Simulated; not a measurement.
Problem. ScPt3 (Cu3Au type, Pm-3m) is relaxed with r²SCAN (plane waves, PAW). What lattice parameters of the conventional cell result?

Solution. a = 3.977 Å.

The workflow started from a Materials Project entry (that database holds measured and hypothetical structures alike); the Crystallography Open Database files this formula in space group No. 221, but the cells were not matched. Its standing as an ambient phase is unchecked. The r²SCAN relaxation kept the symmetry of its start; whether a distortion lowers the energy is not shown. No spin polarisation was allowed. Scalar-relativistic: spin–orbit coupling is off unless named, which matters more the heavier the elements.

Potentials: the later of the program's two PAW sets.
